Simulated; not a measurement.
GeF₂ in space group P2_12_12_1 (No. 19; Ge on 4a, F on 4a, F on 4a) at seven volumes, r²SCAN+D4 (plane waves, PAW), shape and atoms relaxed at each. One row is withheld.

| V (Å³/atom) | P (GPa) | gap on the k-mesh (eV) |
|---|---|---|
| 14.234 | 2.21 | 4.47 |
| 14.704 | 1.27 | 4.47 |
| 15.173 | 0.55 | 4.48 |
| 15.642 | 0.00 | 4.49 |
| 16.111 | -0.41 | 4.50 |
| 16.581 | -0.73 | 4.52 |
| 17.050 | ? | ? |

### Question
Fit the shown pressures and predict the withheld one.

### Answer
P = (3/2)B₀(x^(7/2) − x^(5/2))[1 + (3/4)(B′ − 4)(x − 1)] with x = (V₀/V)^(2/3). Least squares on the six rows gives V₀ = 15.642 Å³/atom, B₀ = 16.0 GPa, B′ = 8.37. At V = 17.050, x = 0.9442 and P = -0.95 GPa. The run itself gave -0.87 GPa.

### Question
Do the same for the gap.

### Answer
A parabola in y = ln(V/V₀) gives E_g = 4.49 + (0.4)y + (2)y² eV; at y = 0.0862 that is 4.54 eV. The run gave 4.54 eV.

The workflow started from a Materials Project entry (that database holds measured and hypothetical structures alike); the Crystallography Open Database files this formula in space group No. 19, but the cells were not matched. Whether it is the stable phase at ambient conditions was not checked. The cell was relaxed with r²SCAN+D4 under the symmetry of its start; whether a distortion lowers the energy is not shown. Scalar-relativistic: spin–orbit coupling is off unless named, which matters more the heavier the elements.

Potentials: the later of the program's two PAW sets.
